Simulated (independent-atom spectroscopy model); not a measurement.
# Neutron scattering length density of RbV₃O₈

Material: RbV₃O₈, density 3.678 g/cm³ (from a DFT-relaxed cell). Computed from tabulated neutron scattering lengths and cross sections; absorption goes as the wavelength, and magnetic scattering is left out.

Input settings:

```yaml
task: "neutron"
elements: ["Rb", "V", "O"]
counts: [1, 3, 8]
density: 3.678   # g/cm^3
wavelength: 0.5   # A
hydrogen: "none present"
```

Wavelength 0.5 Å.

```
Scattering length density                                : 3.16 × 10⁻⁶ Å⁻²
Critical q                                               : 0.0126 Å⁻¹
Absorption coefficient                                   : 0.0263 cm⁻¹
Incoherent coefficient                                   : 0.0952 cm⁻¹
N × coherent cross section (no crystal structure)        : 0.243 cm⁻¹
1/e length, absorption and incoherent                    : 82.3 mm
X-ray scattering length density at Cu Kα (rₑNΣf₁, Henke) : 29.0 × 10⁻⁶ Å⁻²
```
